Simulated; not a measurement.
**What DFT gives for RbBiF6**

```
CELL_PARAMETERS angstrom
3.87304 2.23610 2.64129
-3.87304 2.23610 2.64129
0.00000 -4.47220 2.64129
ATOMIC_POSITIONS crystal
Bi 0.00000 0.00000 0.00000
Rb 0.50000 0.50000 0.50000
F 0.71600 0.78900 0.10300
F 0.10300 0.71600 0.78900
F 0.78900 0.10300 0.71600
F 0.28400 0.21100 0.89700
F 0.89700 0.28400 0.21100
F 0.21100 0.89700 0.28400
```

Method: r2SCAN, no spin polarisation; PAW, plane waves to 500 eV, 5×5×5 Γ-centred mesh, fermi-dirac occupations (width 0.1 eV), atoms fixed.

**Question.** Which atom feels the largest force, and which way?

**Answer.** The largest is on F4 (and as large on other atoms): 3.04 eV/Å, components (2.15, 0.75, -2.02). It makes 172° with the line to a nearest neighbour, Bi1 at 1.90 Å, pointing away from it.

**Question.** Metal or insulator? Give the gap.

**Answer.** The gap is 5.47 eV, direct at the points sampled. A semilocal functional usually gives too small a gap.

**Question.** Which element gives electrons and which takes them?

**Answer.** Bader charges in e: Rb +0.95, Bi +3.20, F -0.69. In the mean Bi gives up most and F takes most.

**Question.** Describe some of the short contacts.

**Answer.** Bi–F at 1.90 Å: least valence density 1.01 e/Å³ and ELF 0.26 there. Rb–F at 2.93 Å: least valence density 0.07 e/Å³ and ELF 0.02 there, a closed-shell (ionic or weak) contact. These are pseudo-fields; inside the PAW spheres they differ from the all-electron ones.

Origin: a database entry at a rescaled volume. Caveats: no spin-orbit coupling, which can shift this gap by tenths of an eV; forces this large suggest misplaced atoms in the database entry; atoms or cell far from equilibrium.

Timing: the run behind this (8 atoms in its input) took 95 s of wall time on one thread (processor not recorded). The program was a development build.
